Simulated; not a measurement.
CsHO in space group Cmc2_1 (No. 36; Cs on 4a, H on 4a, O on 4a) at seven volumes, r²SCAN (plane waves, PAW), shape and atoms relaxed at each. One row is withheld.

```csv
V (Å³/atom),P (GPa)
16.881,2.69
17.438,?
17.995,0.71
18.551,0.00
19.108,-0.59
19.664,-1.03
20.221,-1.37
```

Task: Fit the shown pressures and predict the withheld one.

Result: Third-order Birch–Murnaghan: P = (3/2)B₀(x^(7/2) − x^(5/2))[1 + (3/4)(B′ − 4)(x − 1)] with x = (V₀/V)^(2/3). Least squares on the six rows gives V₀ = 18.545 Å³/atom, B₀ = 21.17 GPa, B′ = 6.50. At V = 17.438, x = 1.0419 and P = 1.59 GPa. The run itself gave 1.60 GPa.

The first step of the workflow began from a Materials Project structure, measured or hypothetical; the Crystallography Open Database copy checked does not list it. Whether it is the stable phase at ambient conditions was not checked. The r²SCAN relaxation kept the symmetry of its start; its stability against distortions is not shown here. Scalar-relativistic: spin–orbit coupling is off unless named, which matters more the heavier the elements.

Potentials: the later of the program's two PAW sets.
